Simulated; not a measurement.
**Step by step: LuPd, 15 steps of 2.0 fs from 800 K**

Level of theory: DFT, PBE, all-electron LAPW, scalar-relativistic.

Command: `dft run input.yaml --threads 2 --pin off --max-ram 4096MiB --backend cpu --events-out ev --progress --plain --runs-dir out` The run took 45 min on 2 threads of Arm Neoverse N1 (shared host), peak memory 1.1 GiB.

```yaml
crystal:
  lattice:
    - [6.83, 0.0, 0.0]
    - [0.0, 3.415, 0.0]
    - [0.0, 0.0, 3.415]
  atoms:
    - { symbol: Lu, position: [0.0, 0.0, 0.0] }
    - { symbol: Lu, position: [0.5, 0.0, 0.0] }
    - { symbol: Pd, position: [0.25, 0.5, 0.5] }
    - { symbol: Pd, position: [0.75, 0.5, 0.5] }
kpoints:
  mp_grid: { grid: [3, 6, 6] }
scf:
  occupations: { method: fermi_dirac, width: 0.08 }
hamiltonian:
  xc: pbe
  pseudopotentials: { kind: all_electron, lapw: { basis_error: 0.001 } }
output:
  forces: true
  stress: true
md:
  timestep: 2.0
  n_steps: 15
  ensemble: nve
  temperature: 800
  initial_velocities: maxwell_boltzmann
  seed: 793565
```

Spin polarisation is left out, and whether a magnetic state lies lower isn't shown here.

No spin–orbit coupling, which matters for the heavy atoms here.

The cell comes from COD entry 1538201, which wasn't checked; take it as a given geometry.

Each frame lists Cartesian positions (Å) and forces (eV/Å). Free energies count from the first step, -1067103.1808 eV.

Step 0 (t = 0.0 fs): E = 0.0 meV, T = 800 K, conserved energy 0.0 meV

```
Lu    0.0000    0.0000    0.0000     0.000   0.000   0.000
Lu    3.4150    0.0000    0.0000     0.000   0.000   0.000
Pd    1.7075    1.7075    1.7075     0.000   0.000   0.000
Pd    5.1225    1.7075    1.7075     0.000   0.000   0.000
```

Step 1 (t = 2.0 fs): E = +0.5 meV, T = 799 K, conserved energy 0.0 meV

```
Lu   -0.0006   -0.0048    0.0001     0.004   0.033  -0.017
Lu    3.4141   -0.0013    0.0059     0.008   0.020  -0.036
Pd    1.7068    1.7124    1.7055     0.003  -0.026   0.015
Pd    5.1256    1.7125    1.6996    -0.015  -0.027   0.037
```

Step 2 (t = 4.0 fs): E = +2.1 meV, T = 795 K, conserved energy 0.0 meV

```
Lu   -0.0012   -0.0096    0.0003     0.009   0.066  -0.033
Lu    3.4132   -0.0025    0.0117     0.016   0.041  -0.071
Pd    1.7062    1.7174    1.7036     0.005  -0.053   0.031
Pd    5.1286    1.7176    1.6917    -0.030  -0.054   0.074
```

Step 3 (t = 6.0 fs): E = +4.7 meV, T = 788 K, conserved energy 0.0 meV

```
Lu   -0.0017   -0.0144    0.0004     0.014   0.099  -0.051
Lu    3.4123   -0.0038    0.0176     0.023   0.061  -0.106
Pd    1.7055    1.7223    1.7016     0.008  -0.079   0.046
Pd    5.1317    1.7226    1.6839    -0.045  -0.081   0.111
```

Step 4 (t = 8.0 fs): E = +8.3 meV, T = 779 K, conserved energy 0.0 meV

```
Lu   -0.0023   -0.0192    0.0005     0.020   0.133  -0.068
Lu    3.4115   -0.0050    0.0234     0.030   0.080  -0.141
Pd    1.7049    1.7271    1.6997     0.010  -0.105   0.061
Pd    5.1347    1.7276    1.6761    -0.060  -0.108   0.147
```

Step 5 (t = 10.0 fs): E = +12.9 meV, T = 767 K, conserved energy 0.0 meV

```
Lu   -0.0029   -0.0239    0.0006     0.026   0.167  -0.085
Lu    3.4106   -0.0062    0.0292     0.036   0.100  -0.174
Pd    1.7042    1.7320    1.6977     0.013  -0.132   0.076
Pd    5.1377    1.7325    1.6683    -0.074  -0.135   0.183
```

Step 6 (t = 12.0 fs): E = +18.4 meV, T = 753 K, conserved energy 0.0 meV

```
Lu   -0.0034   -0.0286    0.0007     0.032   0.201  -0.103
Lu    3.4097   -0.0074    0.0350     0.041   0.119  -0.208
Pd    1.7036    1.7368    1.6959     0.015  -0.157   0.091
Pd    5.1407    1.7374    1.6606    -0.088  -0.163   0.219
```

Step 7 (t = 14.0 fs): E = +24.8 meV, T = 736 K, conserved energy 0.0 meV

```
Lu   -0.0040   -0.0333    0.0007     0.038   0.235  -0.121
Lu    3.4089   -0.0086    0.0407     0.046   0.138  -0.240
Pd    1.7029    1.7415    1.6940     0.018  -0.183   0.106
Pd    5.1437    1.7422    1.6530    -0.102  -0.190   0.255
```

Step 8 (t = 16.0 fs): E = +32.3 meV, T = 717 K, conserved energy 0.0 meV

```
Lu   -0.0045   -0.0379    0.0007     0.045   0.270  -0.139
Lu    3.4080   -0.0097    0.0463     0.050   0.157  -0.272
Pd    1.7023    1.7462    1.6922     0.020  -0.209   0.121
Pd    5.1466    1.7470    1.6455    -0.116  -0.218   0.290
```

Step 9 (t = 18.0 fs): E = +40.4 meV, T = 696 K, conserved energy 0.0 meV

```
Lu   -0.0051   -0.0424    0.0007     0.053   0.304  -0.157
Lu    3.4072   -0.0108    0.0519     0.054   0.176  -0.304
Pd    1.7017    1.7508    1.6904     0.023  -0.234   0.135
Pd    5.1495    1.7517    1.6380    -0.129  -0.246   0.325
```

Step 10 (t = 20.0 fs): E = +49.3 meV, T = 673 K, conserved energy 0.0 meV

```
Lu   -0.0056   -0.0469    0.0007     0.060   0.338  -0.175
Lu    3.4064   -0.0118    0.0574     0.057   0.194  -0.335
Pd    1.7011    1.7553    1.6887     0.025  -0.259   0.150
Pd    5.1523    1.7563    1.6307    -0.142  -0.273   0.360
```

Step 11 (t = 22.0 fs): E = +59.0 meV, T = 648 K, conserved energy 0.0 meV

```
Lu   -0.0061   -0.0513    0.0006     0.068   0.372  -0.193
Lu    3.4056   -0.0129    0.0629     0.060   0.212  -0.365
Pd    1.7005    1.7597    1.6870     0.027  -0.283   0.164
Pd    5.1551    1.7608    1.6236    -0.155  -0.301   0.394
```

Step 12 (t = 24.0 fs): E = +69.2 meV, T = 622 K, conserved energy 0.0 meV

```
Lu   -0.0066   -0.0556    0.0005     0.076   0.406  -0.211
Lu    3.4048   -0.0138    0.0683     0.062   0.230  -0.395
Pd    1.6999    1.7640    1.6854     0.029  -0.307   0.178
Pd    5.1578    1.7652    1.6165    -0.168  -0.329   0.428
```

Step 13 (t = 26.0 fs): E = +80.1 meV, T = 594 K, conserved energy 0.0 meV

```
Lu   -0.0071   -0.0598    0.0003     0.085   0.440  -0.229
Lu    3.4040   -0.0148    0.0736     0.064   0.247  -0.423
Pd    1.6993    1.7682    1.6838     0.032  -0.331   0.191
Pd    5.1604    1.7694    1.6097    -0.180  -0.356   0.461
```

Step 14 (t = 28.0 fs): E = +91.4 meV, T = 565 K, conserved energy 0.0 meV

```
Lu   -0.0075   -0.0640    0.0001     0.093   0.474  -0.247
Lu    3.4032   -0.0156    0.0788     0.066   0.264  -0.451
Pd    1.6987    1.7723    1.6824     0.034  -0.354   0.204
Pd    5.1630    1.7736    1.6030    -0.192  -0.384   0.494
```

Step 15 (t = 30.0 fs): E = +103.2 meV, T = 534 K, conserved energy 0.0 meV

```
Lu   -0.0080   -0.0680   -0.0002     0.102   0.507  -0.264
Lu    3.4025   -0.0164    0.0838     0.067   0.281  -0.479
Pd    1.6981    1.7762    1.6810     0.036  -0.376   0.217
Pd    5.1656    1.7776    1.5964    -0.204  -0.411   0.526
```

(1) What is the mean temperature over the last 8 frames?

Answers

(1) 631 K; so short a run of so small a cell isn't equilibrated.
